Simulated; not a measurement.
How far is this ZrS2 from the hull?

All numbers below come from an electronic-structure code, DFT PBE, scalar-relativistic, plane waves, PAW. Settings: cutoff 420 eV, Γ-centred meshes spaced at most about 0.3 Å⁻¹, and about 0.25 Å⁻¹ or finer for metals (2π included), Gaussian smearing. No spin polarisation.

Energies over the elements count from the elements' standard structures at the same level, with no fitted energy shifts.

These are static total energies at zero pressure. No dispersion correction is applied, so the spacing and binding between layers, chains or molecules are poorly described (P-3m1), and this can change margins and order among such cells. The reference form of S is held partly by dispersion forces, which this level lacks.

The competitors are the elements and 7 reference phases of this chemical system (from databases or known types: Zr2S, Zr3S2, Zr3S4, Zr9S2, ZrS, ZrS2, ZrS3), relaxed at the same level; other known phases may be missing.

The candidate was reached from: a relaxed cell, shaken at random and relaxed again.

```cif
data_structure
_symmetry_space_group_name_H-M 'R-3m:H'
_symmetry_Int_Tables_number 166
_cell_length_a 4.7250
_cell_length_b 4.7250
_cell_length_c 9.1284
_cell_angle_alpha 90.000
_cell_angle_beta 90.000
_cell_angle_gamma 120.000
_cell_volume 176.49
loop_
_atom_site_label
_atom_site_type_symbol
_atom_site_symmetry_multiplicity
_atom_site_Wyckoff_symbol
_atom_site_fract_x
_atom_site_fract_y
_atom_site_fract_z
_atom_site_occupancy
Zr1 Zr 3 a 0.00000 0.00000 0.00000 1
S1 S 6 c 0.33333 0.66667 0.94807 1
```

**Question.** Is it stable, and against what?

**Answer.** Not the lowest form: another structure of the same formula lies lower. Its formation energy is -1.299 eV/atom. The lowest competing phase at this composition is this:

| phase | space group | source | share of atoms | ΔE_f (eV/atom) |
| --- | --- | --- | --- | --- |
| ZrS2 | P-3m1 (No. 164) | COD | 1.0000 | -1.566 |

The candidate lies 0.27 eV/atom above this phase. The candidate matches no cell in the subsets of the Crystallography Open Database and the Materials Project at hand. A phase this far over the hull is unlikely to be made.
